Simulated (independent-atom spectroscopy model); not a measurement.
Calculated thin-foil intensities (RBEB ionisation, xraylib yields and rates) for an ideal detector. Only a fixed set of main lines is modelled (Kα, Kβ; from Sc Lℓ, Lη, Lα, Lβ1-4,6,15, Lγ1-3; from Gd Mα and Mβ, which are rough), and Siegbahn partners within 80 eV are merged at their weighted mean. Lines under 0.5 % are left out. Conditions: 100 keV beam, spectrum up to 20 keV.

Question: Every element of the compound shows at least one peak. Which elements are present, and in what ratio?

| energy (keV) | relative intensity |
| --- | --- |
| 0.811 | 6.2 |
| 0.831 | 1.5 |
| 0.929 | 99.8 |
| 0.949 | 25.6 |
| 1.022 | 5.0 |
| 1.037 | 4.9 |
| 1.068 | 1.9 |
| 1.188 | 100.0 |
| 1.219 | 42.3 |
| 1.239 | 45.3 |
| 1.272 | 17.6 |
| 1.291 | 5.5 |
| 5.546 | 2.6 |
| 6.269 | 63.4 |
| 6.284 | 0.75 |
| 6.940 | 5.4 |
| 6.977 | 27.8 |
| 7.097 | 7.6 |
| 7.116 | 0.62 |
| 7.367 | 10.7 |
| 8.041 | 82.8 |
| 8.105 | 4.8 |
| 8.413 | 3.1 |
| 8.905 | 11.1 |
| 9.876 | 71.3 |
| 10.980 | 10.2 |

In this model the signal per atom, relative to the largest, is 0.998 for the peak at 0.929, 1.00 for the peak at 1.188, 0.845 for the peak at 6.269.

Answer: Tb₃Cu₄Ge₄. Assignments: 0.811 Cu Lℓ, 0.831 Cu Lη, 0.929 Cu Lα1,2, 0.949 Cu Lβ1, 1.022 Cu Lβ3,4, 1.037 Ge Lℓ, 1.068 Ge Lη, 1.188 Ge Lα1,2, 1.219 Ge Lβ1, 1.239 Tb Mα1,2, 1.272 Tb Mβ, 1.291 Ge Lβ3,4, 5.546 Tb Lℓ, 6.269 Tb Lα1,2, 6.284 Tb Lη, 6.940 Tb Lβ4, 6.977 Tb Lβ1, 7.097 Tb Lβ3, 7.116 Tb Lβ6, 7.367 Tb Lβ2,15, 8.041 Cu Kα1,2, 8.105 Tb Lγ1, 8.413 Tb Lγ2,3, 8.905 Cu Kβ1,3, 9.876 Ge Kα1,2, 10.980 Ge Kβ1,3. Intensity over signal per atom gives Cu 99.8/0.998 ≈ 100, Ge 100.0/1.00 ≈ 100, Tb 63.4/0.845 ≈ 75, in the ratio 4 : 4 : 3.
